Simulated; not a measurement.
Here is the system:

BeS:
```cif
data_Be2S2
_chemical_formula_sum 'Be2 S2'
_space_group_name_H-M_alt 'P 1'
_space_group_IT_number 1
_cell_length_a 3.43387
_cell_length_b 3.43387
_cell_length_c 5.66094
_cell_angle_alpha 90.000
_cell_angle_beta 90.000
_cell_angle_gamma 120.000
loop_
_space_group_symop_operation_xyz
  'x, y, z'
loop_
_atom_site_label
_atom_site_type_symbol
_atom_site_fract_x
_atom_site_fract_y
_atom_site_fract_z
_atom_site_occupancy
Be1 Be 0.33333 0.66667 0.99947 1
S1 S 0.66667 0.33333 0.12553 1
Be2 Be 0.66667 0.33333 0.49947 1
S2 S 0.33333 0.66667 0.62553 1
```

This is the r²SCAN-relaxed structure.

**Question.** All from plane-wave PAW r²SCAN, unless another level is named. Predict the Bader charges.

**Answer.** Be +1.67, S -1.67 e.

Space group P6_3mc (wurtzite). The start of the workflow was typed in or built on a structure type; neither database checked (COD, Materials Project) lists it. COD files the formula under space group No. 216, so this cell is another polymorph or a model. Whether it is the stable phase at ambient conditions was not checked. The cell was relaxed with r²SCAN under the symmetry of its start; whether a distortion lowers the energy is not shown.

Potentials: the earlier of the program's two PAW sets. The files were generated under PBE; for other functionals the program regenerates the frozen cores, and for LDA and PBEsol the local potential too.
